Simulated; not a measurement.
Relaxed-ion elastic tensor of BeS (wurtzite, P6_3mc) in GPa (Voigt order), the unnamed program at the PBEsol level (PAW); density 2.41 g/cm³, 14.17 Å³ per atom.

```
 191  57.1  39.2   0.0   0.0   0.0
57.1   191  39.2   0.0   0.0   0.0
39.2  39.2   220   0.0   0.0   0.0
 0.0   0.0   0.0  54.5   0.0   0.0
 0.0   0.0   0.0   0.0  54.5   0.0
 0.0   0.0   0.0   0.0   0.0  66.8
```

Question: Is the crystal mechanically stable?

Answer: Yes: the smallest eigenvalue of C is 54.5 GPa.

Question: Work out the Voigt, Reuss and Hill averages.

Answer: K_V = 96.9, K_R = 96.9, K_H = 96.9; G_V = 66.3, G_R = 64.2, G_H = 65.2 GPa.

Question: Give Young's modulus, Poisson's ratio, Pugh's ratio and the universal anisotropy index.

Answer: E = 9KG/(3K + G) = 160 GPa; ν = 0.23; K/G = 1.49 (brittle by the Pugh limit of 1.75); A_U = 5G_V/G_R + K_V/K_R − 6 = 0.16.

Question: Estimate the sound speeds and the Debye temperature.

Answer: v_l = √((K + 4G/3)/ρ) = 8740 m/s, v_t = √(G/ρ) = 5210 m/s, mean 5760 m/s; Θ = (h/k)(3n/4πV)^(1/3) v_m = 709 K.

Question: Solve the Christoffel equation for the three sound speeds along x, y, z.

Answer: Eigenvalues of C_ijkl n_j n_l equal ρv² (piezoelectric stiffening left out). In km/s, slowest first: x 4.76, 5.27, 8.90; y 4.76, 5.27, 8.90; z 4.76, 4.76, 9.57.

Question: How much does each axis shrink under pressure?

Answer: Linear compressibilities β_i = Σ_j S_ij (j = 1 to 3): x 3.5, y 3.5, z 3.3 per TPa.

The start of the workflow was typed in or built on a structure type; neither database checked (COD, Materials Project) lists it. COD files the formula under space group No. 216, so this cell is another polymorph or a model. Whether it is the stable phase at ambient conditions was not checked. Symmetry was held in the PBEsol relaxation; phonons on a q-mesh show no instability.

Potentials: the earlier of the program's two PAW sets. The files were generated under PBE; for other functionals the program regenerates the frozen cores, and for LDA and PBEsol the local potential too.
